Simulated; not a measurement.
The elements of this relaxed trial crystal are hidden behind letters.

```
lattice vectors (Å)
   3.4557    0.0000    0.0000
   0.0000    3.4557    0.0000
   0.0000    0.0000    6.8195
fractional positions
X 0.5000 0.0000 0.2630
X 0.0000 0.5000 0.7370
Z 0.0000 0.5000 0.3629
Z 0.5000 0.0000 0.6371
Z 0.5000 0.5000 0.0000
```

Method: DFT PBE, scalar-relativistic, plane waves, PAW. Plane waves to 420 eV, a 10×10×6 mesh through Γ for the 5-atom cell and 0.10 eV Gaussian smearing; collinear spin.

```
Space group                                : P-4m2 (No. 115)
Conventional cell                          : a = 3.456 Å, c = 6.819 Å
Volume per atom                            : 16.29 Å³
Density                                    : 4.20 g/cm³
Energy over the elements                   : −0.34 eV/atom
Gap on the 10×10×6 mesh of the 5-atom cell : 0 eV (a metal)
Net moment per atom                        : 1.53 μB
```

Energies are uncorrected and count from the elements' standard states at the same level.

Task: X is a d-block element of period 4 and Z is a p-block element of period 3. Which elements are they?

Result: X = Mn, Z = S, so the formula is Mn2S3. Density times volume gives a mean mass of 4.20 × 16.29/1.6605 = 41.2 u per atom, and this set has 41.2 u. Among the elements that the hints allow, noble gases aside, only these give it. Mn is surrounded by 7 S at 2.49–2.55 Å; S on a site of symmetry 2mm is surrounded by 5 Mn at 2.54–2.55 Å; around S on a site of symmetry -4m2 lie 4 Mn at 2.49 Å.

No Hubbard U is applied to the 3d shell of Mn. Another magnetic order may lie lower. Symmetry constrained the relaxation, so the result can be a saddle point. Another cell of the same search, in P-3m1, lies 163 meV/atom lower, so this cell isn't the stable form at this level.

Time and hardware: 3 of the runs behind this (PBE cell relaxation; inputs of 5 atoms) took 16 s to 4.9 min of wall time each, on one thread of Arm Neoverse V1. Launch command: `dft run input.yaml --threads 1 --pin off --max-ram 2560MiB --backend cpu --events-out ev --progress --plain --runs-dir out`. The hosts were shared with other jobs. The program was a development build.
